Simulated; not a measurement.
Relaxed-ion elastic tensor of TeMo (CsCl type, Pm-3m) in GPa (Voigt order), PBEsol (plane waves, PAW); density 10.38 g/cm³, 17.89 Å³ per atom.

```csv
,1,2,3,4,5,6
1,341,90.4,90.4,0.0,0.0,0.0
2,90.4,341,90.4,0.0,0.0,0.0
3,90.4,90.4,341,0.0,0.0,0.0
4,0.0,0.0,0.0,106,0.0,0.0
5,0.0,0.0,0.0,0.0,106,0.0
6,0.0,0.0,0.0,0.0,0.0,106
```

Is the crystal mechanically stable?

Yes: the smallest eigenvalue of C is 106 GPa.

Work out the Voigt, Reuss and Hill averages.

K_V = 174, K_R = 174, K_H = 174; G_V = 114, G_R = 113, G_H = 113 GPa.

Give Young's modulus, Poisson's ratio, Pugh's ratio and the universal anisotropy index.

E = 9KG/(3K + G) = 279 GPa; ν = 0.23; K/G = 1.53 (brittle by the Pugh limit of 1.75); A_U = 5G_V/G_R + K_V/K_R − 6 = 0.03.

Estimate the sound speeds and the Debye temperature.

v_l = √((K + 4G/3)/ρ) = 5600 m/s, v_t = √(G/ρ) = 3300 m/s, mean 3660 m/s; Θ = (h/k)(3n/4πV)^(1/3) v_m = 417 K.

Give the Zener ratio and Young's modulus along [100], [110] and [111].

A = 2C44/(C11 − C12) = 0.85; 1/E = S11 − 2(S11 − S12 − S44/2)Γ with Γ = 0, 1/4, 1/3 gives 303, 273, 264 GPa.

Solve the Christoffel equation for the three sound speeds along [100], [110], [111].

Eigenvalues of C_ijkl n_j n_l equal ρv². In km/s, slowest first: [100] 3.20, 3.20, 5.73; [110] 3.20, 3.47, 5.57; [111] 3.38, 3.38, 5.51.

The start of the workflow was typed in or built on a structure type; neither database checked (COD, Materials Project) lists it. Its standing as an ambient phase is unchecked. Symmetry was held in the PBEsol relaxation; of distortions, only those at the zone centre were tested. The run is not spin-polarised. Its formation energy is positive at this level, so the cell may be metastable or incomplete. As this level gives no gap, shear constants depend on the k-mesh and smearing (Fermi–Dirac, 0.1 eV here). Spin–orbit coupling is left out wherever it is not named.

Potentials: the earlier of the program's two PAW sets. The files were generated under PBE; for other functionals the program regenerates the frozen cores, and for LDA and PBEsol the local potential too.
